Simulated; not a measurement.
Cu₃Au:
```cif
data_AuCu3
_chemical_formula_sum 'Cu3 Au1'
_space_group_name_H-M_alt 'Pm-3m'
_space_group_IT_number 221
_space_group_name_Hall '-P 4 2 3'
_cell_length_a 3.73441
_cell_length_b 3.73441
_cell_length_c 3.73441
_cell_angle_alpha 90.000
_cell_angle_beta 90.000
_cell_angle_gamma 90.000
loop_
_atom_site_label
_atom_site_type_symbol
_atom_site_symmetry_multiplicity
_atom_site_Wyckoff_symbol
_atom_site_fract_x
_atom_site_fract_y
_atom_site_fract_z
_atom_site_occupancy
Cu1 Cu 3 c 0.00000 0.50000 0.50000 1
Au1 Au 1 a 0.00000 0.00000 0.00000 1
```

Relaxed with r²SCAN.

Question: Which orbitals make up the states near the Fermi level at the r²SCAN level (PAW)?

Answer: Within 0.5 eV of the Fermi level: Cu 4s 29 %, Cu 3d 26 %, Au 6s 12 %, Au 5d 8 %, outside the projected shells 25 %. Projections are on Löwdin-orthogonalised atomic valence shells; empty p or d shells of many metals are not among them.

Question: Tabulate the density of states.

Answer: States/eV per cell of 4 atoms, in 0.25 eV bins, energy from the Fermi level.

| E (eV) | total | Cu 3d | Au 5d | Cu 4s |
|---|---|---|---|---|
| -7.85 | 0.75 | 0.03 | 0.07 | 0.37 |
| -7.60 | 0.74 | 0.04 | 0.09 | 0.35 |
| -7.35 | 0.77 | 0.06 | 0.13 | 0.33 |
| -7.10 | 0.89 | 0.08 | 0.24 | 0.35 |
| -6.85 | 2.31 | 0.29 | 1.31 | 0.58 |
| -6.60 | 4.54 | 0.75 | 2.49 | 1.05 |
| -6.35 | 6.34 | 1.12 | 4.05 | 0.85 |
| -6.10 | 3.10 | 0.61 | 2.22 | 0.24 |
| -5.85 | 6.86 | 1.57 | 4.99 | 0.14 |
| -5.60 | 10.66 | 2.11 | 7.83 | 0.16 |
| -5.35 | 3.24 | 0.54 | 2.32 | 0.19 |
| -5.10 | 2.40 | 0.53 | 1.55 | 0.19 |
| -4.85 | 2.35 | 0.63 | 1.49 | 0.16 |
| -4.60 | 4.81 | 3.09 | 0.93 | 0.42 |
| -4.35 | 2.16 | 1.07 | 0.66 | 0.27 |
| -4.10 | 0.89 | 0.44 | 0.25 | 0.17 |
| -3.85 | 4.38 | 3.52 | 0.45 | 0.31 |
| -3.60 | 10.48 | 9.28 | 0.61 | 0.38 |
| -3.35 | 12.37 | 11.01 | 0.74 | 0.34 |
| -3.10 | 13.75 | 12.61 | 0.65 | 0.26 |
| -2.85 | 12.41 | 11.21 | 0.72 | 0.22 |
| -2.60 | 10.59 | 9.63 | 0.66 | 0.15 |
| -2.35 | 13.37 | 12.42 | 0.66 | 0.16 |
| -2.10 | 12.65 | 11.59 | 0.84 | 0.12 |
| -1.85 | 17.72 | 15.91 | 1.58 | 0.14 |
| -1.60 | 5.19 | 4.12 | 0.72 | 0.22 |
| -1.35 | 1.50 | 0.94 | 0.13 | 0.27 |
| -1.10 | 1.33 | 0.72 | 0.11 | 0.32 |
| -0.85 | 1.50 | 0.68 | 0.10 | 0.42 |
| -0.60 | 1.30 | 0.53 | 0.07 | 0.44 |
| -0.35 | 0.91 | 0.28 | 0.06 | 0.29 |
| -0.10 | 0.95 | 0.25 | 0.07 | 0.27 |
| 0.15 | 1.04 | 0.25 | 0.08 | 0.29 |
| 0.40 | 1.12 | 0.23 | 0.09 | 0.32 |
| 0.65 | 1.08 | 0.19 | 0.08 | 0.33 |
| 0.90 | 1.05 | 0.16 | 0.07 | 0.32 |
| 1.15 | 1.06 | 0.14 | 0.06 | 0.32 |
| 1.40 | 1.04 | 0.12 | 0.05 | 0.30 |
| 1.65 | 0.97 | 0.10 | 0.04 | 0.27 |
| 1.90 | 0.95 | 0.09 | 0.04 | 0.26 |
| 2.15 | 0.91 | 0.07 | 0.03 | 0.24 |
| 2.40 | 0.85 | 0.06 | 0.03 | 0.21 |
| 2.65 | 0.81 | 0.05 | 0.02 | 0.19 |
| 2.90 | 0.80 | 0.05 | 0.02 | 0.17 |
| 3.15 | 0.78 | 0.05 | 0.02 | 0.16 |
| 3.40 | 0.78 | 0.05 | 0.02 | 0.16 |
| 3.65 | 0.80 | 0.05 | 0.02 | 0.17 |
| 3.90 | 0.81 | 0.04 | 0.02 | 0.19 |
| 4.15 | 0.84 | 0.04 | 0.02 | 0.22 |
| 4.40 | 0.95 | 0.04 | 0.02 | 0.31 |
| 4.65 | 1.09 | 0.04 | 0.03 | 0.47 |

The cell was relaxed with r²SCAN under the symmetry of its start; of distortions, only those at the zone centre were tested. The run is not spin-polarised. Spin–orbit coupling is left out wherever it is not named.

Potentials: the later of the program's two PAW sets.
